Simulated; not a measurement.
Given:

As:
```yaml
crystal:
  lattice:
    - [0.00000, 3.00101, 3.00101]
    - [3.00101, 0.00000, 3.00101]
    - [3.00101, 3.00101, 0.00000]
  atoms:
    - { symbol: As, position: [0.00000, 0.00000, 0.00000] }
    - { symbol: As, position: [0.25000, 0.25000, 0.25000] }
```

This is the PBEsol-relaxed structure.

Question: All from PBEsol (plane waves, PAW), unless another level is named. Estimate the electronic character.

Answer: metallic (no gap).

Question: And the density of states at the Fermi level?

Answer: 0.52 states/eV per atom (mean over ±0.08 eV).

Question: Predict the gap with spin–orbit coupling.

Answer: none (metallic).

Space group Fd-3m (diamond). The start of the workflow was typed in or built on a structure type; neither database checked (COD, Materials Project) lists it. It is not the phase usual at ambient conditions (space group No. 166). The PBEsol relaxation kept the symmetry of its start. At this level the phase is mechanically unstable. Scalar-relativistic: spin–orbit coupling is off unless named, which matters more the heavier the elements.

Potentials: the earlier of the program's two PAW sets. The files were generated under PBE; for other functionals the program regenerates the frozen cores, and for LDA and PBEsol the local potential too.
